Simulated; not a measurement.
Input file for the program:

Input:
```yaml
crystal:
  lattice:
    - [2.6970130041, 0.0, 0.0]
    - [-1.348506502, 2.3356817759, 0.0]
    - [0.0, 0.0, 5.2223488039]
  atoms:
    - { symbol: V, position: [0.0, 0.0, 0.0] }
    - { symbol: V, position: [0.0, 0.0, 0.5] }
    - { symbol: N, position: [0.6666666667, 0.3333333333, 0.75] }
    - { symbol: N, position: [0.3333333333, 0.6666666667, 0.25] }
kpoints:
  mp_grid: { grid: [17, 17, 8] }
  band_path:
    path:
      - [[0.0, 0.0, 0.0], [0.5, 0.0, 0.0], [0.3333333333, 0.3333333333, 0.0], [0.0, 0.0, 0.0], [0.0, 0.0, 0.5], [0.5, 0.0, 0.5], [0.3333333333, 0.3333333333, 0.5], [0.0, 0.0, 0.5]]  # Γ-M-K-Γ-A-L-H-A
      - [[0.5, 0.0, 0.5], [0.5, 0.0, 0.0]]  # L-M
      - [[0.3333333333, 0.3333333333, 0.5], [0.3333333333, 0.3333333333, 0.0]]  # H-K
    npoints: 12
basis: { xc_grid: 2 }
hamiltonian:
  xc: lda
  pseudopotentials: { kind: paw }
scf:
  n_extra_bands: 8
  convergence: { dr2_threshold: 0.0000000001 }
  occupations: { method: gaussian, width: 0.05 }
checkpoint: { write: metal.run }
output:
  forces: true
  stress: true
  eigenvalues: true
  cutoff_correction: 700 eV
  dos:
    e_range: [-15.0, 12.0]
    de: 0.05
    nscf_kmesh: { grid: [26, 26, 12] }
    projected: { site_lists: { cell: [N, V] } }
```

Output (shortened):

```
Pseudopotential: V, paw, valence charge 13
Pseudopotential: N, paw, valence charge 5
Functional definition: SPW92
Crystal: 4 atoms, lattice volume = 32.897 Å³
Basis set: ecut = 420 eV, 659 PW (Γ), exchange–correlation on 40×40×72 points (8 copies of the dense FFT grid, shifted against one another)
Bands: 26, of which v1, the nominal top of the filled ones, is band 18 counted from 1 (17 counted from 0)
Symmetry: 24 space group operations
Space group: P63/mmc (ITA 194), of the structure as read, at distance tolerance 3.2e-5 Å
k-points: 165 of 2312
SCF iter   1: F=—  HF=-6473.973288 eV  |F-HF|=—  |Δ(HF+E_count)|=         —  Δρ=1.74e-2  dr2=8.27e-2  ethr=1.77e-3  ⟨swp⟩=4.5  Hψ=15472  notcnv=0  defer=1
preconditioner: auto → Kerker (q_TF=auto, 2.770 Å⁻¹)
SCF iter   2: F=—  HF=-6473.955825 eV  |F-HF|=—  |Δ(HF+E_count)|=   1.75e-2  Δρ=8.40e-3  dr2=2.16e-2  ethr=2.30e-4  ⟨swp⟩=2.0  Hψ=6461  notcnv=0  defer=451
SCF iter   3: F=—  HF=-6473.950904 eV  |F-HF|=—  |Δ(HF+E_count)|=   4.92e-3  Δρ=1.60e-3  dr2=8.00e-4  ethr=5.99e-5  ⟨swp⟩=2.0  Hψ=5286  notcnv=0  defer=451
SCF iter   4: F=—  HF=-6473.950742 eV  |F-HF|=—  |Δ(HF+E_count)|=   1.62e-4  Δρ=3.18e-4  dr2=2.31e-5  ethr=2.22e-6  ⟨swp⟩=2.0  Hψ=4666  notcnv=0  defer=451
SCF iter   5: F=—  HF=-6473.950735 eV  |F-HF|=—  |Δ(HF+E_count)|=   7.21e-6  Δρ=4.17e-5  dr2=3.73e-7  ethr=6.43e-8  ⟨swp⟩=2.0  Hψ=5236  notcnv=0  defer=451
SCF iter   6: F=—  HF=-6473.950736 eV  |F-HF|=—  |Δ(HF+E_count)|=   9.99e-7  Δρ=1.35e-5  dr2=4.04e-8  ethr=1.04e-9  ⟨swp⟩=2.1  Hψ=6281  notcnv=0  defer=451
SCF iter   7: F=—  HF=-6473.950736 eV  |F-HF|=—  |Δ(HF+E_count)|=   9.99e-9  Δρ=2.60e-6  dr2=2.35e-9  ethr=1.12e-10  ⟨swp⟩=2.3  Hψ=5391  notcnv=0  defer=451
SCF iter   8: F=-6473.950736 eV  HF=-6473.950736 eV  |F-HF|=2.55e-11  |Δ(HF+E_count)|=  4.87e-10  Δρ=6.22e-7  dr2=6.76e-11  ethr=1.00e-12  ⟨swp⟩=6.8  Hψ=18212  notcnv=0
SCF 1 converged in 8 iterations: F = -6473.950736 eV  dr2 = 6.76e-11
NSCF: frozen V_eff on 111 k-points
NSCF: frozen V_eff on 490 k-points
SCF converged after 8 iterations
Free energy (F): -6473.950736 eV
Harris-Foulkes:  -6473.950736 eV  (|F-HF|=2.55e-11)
Internal energy: -6473.947470 eV  (E = F + TS)
E sigma→0 (E₀):  -6473.949103 eV
Entropy (-TS):   -0.003266 eV (-0.816 meV/atom)
Estimated correction to a cutoff of 700 eV: -0.016297 eV
Fermi energy:    18.566484 eV
--- Per-component energies (eV) ---
  E_band       = -172.651764
  E_kinetic    = 944.211939
  E_local      = -1842.961182  (includes V_loc(G=0)·N_el)
  E_nonlocal   = 8.292169
  E_hartree    = 820.900332
  E_xc         = -382.347666
  E_vxc        = -488.006167  (∫ρ·V_xc dr)
  E_paw        = -2358.538778  (= ΣΔE_a)
  E_vpaw       = -435.989715  (= ΣTr[D̂ρ^β])
  E_aug_tail   = 0.000690  (compensation charges beyond the density's cutoff)
  E_ewald      = -3664.357362
  E_core_change = 0.852388  (= ΣΔE_core)
  E_smearing   = -0.003266  (= −TS)
  E_closure    = 0.000000  (closes the sum)
  Σ components = -6473.950736   (vs F -6473.950736, Δ=0.00e0)
  [band-id]    e_kinetic+e_local+e_nonlocal+2·e_hartree+e_vxc+e_vpaw+e_augmentation_tail = -172.651602   (vs E_band -172.651764, Δ=1.62e-4)
--- Forces (eV/Å), atoms counted from 1 ---
  atom   1  V      0.00000000     0.00000000     0.00000000
  atom   2  V      0.00000000     0.00000000     0.00000000
  atom   3  N      0.00000000     0.00000000     0.00000000
  atom   4  N      0.00000000     0.00000000     0.00000000
  max |Σ_I F_I| component: 3.70e-17 eV/Å
--- Stress (GPa, compression-positive) ---
       -0.000165       0.000000       0.000000
        0.000000      -0.000165       0.000000
        0.000000       0.000000      -0.003598
  P = ⅓ Tr σ = -0.0013 GPa (-0.013 kbar)
--- Band table (eV; the first three rows and the last of 165) ---
  k-point 0: bands = ["-45.4898", "-45.3940", "-20.1035", "-19.3430", "-19.3087", "-19.3087", "-19.2410", "-19.2410", "1.1920", "3.5758", "10.2087", "14.1000", "14.1000", "15.4307", "16.1138", "17.7343", "17.7343", "18.1254", "18.1254", "18.5067", "18.5067", …
  k-point 1: bands = ["-45.4861", "-45.3977", "-20.0758", "-19.3733", "-19.3061", "-19.3061", "-19.2436", "-19.2436", "1.2647", "3.4520", "10.3902", "14.1692", "14.1692", "14.9550", "16.5424", "17.1367", "17.1367", "18.5467", "18.5467", "18.6621", "18.6621", …
  k-point 2: bands = ["-45.4759", "-45.4082", "-19.9963", "-19.4589", "-19.2988", "-19.2988", "-19.2510", "-19.2510", "1.4762", "3.1247", "10.8888", "14.1808", "14.3750", "14.3750", "16.4094", "16.4094", "17.1964", "18.6609", "18.6609", "19.0965", "19.0965", …
  k-point 164: bands = ["-45.3022", "-45.3022", "-19.8273", "-19.8273", "-19.7335", "-19.7335", "-19.5493", "-19.5493", "4.0435", "4.0435", "11.6564", "11.6564", "12.9384", "12.9384", "13.4582", "13.4582", "18.1880", "18.1880", "20.4411", "20.4411", …
```

Cost: roughly 40 core-seconds on shared cores.

Space group P6_3/mmc (NiAs type). The workflow started from a Materials Project entry (that database holds measured and hypothetical structures alike); the Crystallography Open Database copy checked does not list it. It is not the phase usual at ambient conditions (space group No. 225). The LDA relaxation kept the symmetry of its start; of distortions, only those at the zone centre were tested. No spin polarisation was allowed.

Potentials: the later of the program's two PAW sets.

The program is a plane-wave DFT code.
